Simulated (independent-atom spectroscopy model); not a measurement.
Calculated for a thin film: kinematic factor at the mean atomic weight, Rutherford cross section in the laboratory frame with L'Ecuyer screening, area = atoms × cross section. Energy loss, isotope splitting and nuclear resonances are left out, resolution is ideal, and atoms about as light as the ion give no peak. Conditions: 2 MeV ⁴He ions, scattering angle 160°.

Problem. Which composition gives this spectrum?

```
energy (keV)  relative intensity
         742                34.0
        1120                48.5
        1514               100.0
```

In this model the signal per atom, relative to the largest, is 0.0849 for the peak at 742, 0.243 for the peak at 1120, 1.00 for the peak at 1514.

A. Al₂FeO₂
B. AlFeO₃
C. AlFe₂O₄
D. Al₂FeO₄

Solution. D. Assignments: 742 O, 1120 Al, 1514 Fe. Intensity over signal per atom gives O 34.0/0.0849 ≈ 400, Al 48.5/0.243 ≈ 200, Fe 100.0/1.00 ≈ 100, in the ratio 4 : 2 : 1.
